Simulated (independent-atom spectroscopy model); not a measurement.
Calculated for a thin film: kinematic factor at the mean atomic weight, Rutherford cross section in the laboratory frame with L'Ecuyer screening, area = atoms × cross section. Energy loss, isotope splitting and nuclear resonances are left out, resolution is ideal, and atoms about as light as the ion give no peak. Conditions: 2.3 MeV ⁴He ions, scattering angle 160°.

Question: Which composition gives this spectrum?

```
energy (keV)  relative intensity
        1988                70.5
        2009               100.0
        2059                56.0
```

In this model the signal per atom, relative to the largest, is 0.630 for the peak at 1988, 0.715 for the peak at 2009, 1.00 for the peak at 2059.

A. CeIn₂Pd₃
B. Ce₂In₅Pd₄
C. CeIn₄Pd₂
D. CeIn₂Pd

Answer: B. Assignments: 1988 Pd, 2009 In, 2059 Ce. Intensity over signal per atom gives Pd 70.5/0.630 ≈ 110, In 100.0/0.715 ≈ 140, Ce 56.0/1.00 ≈ 56, in the ratio 4 : 5 : 2.
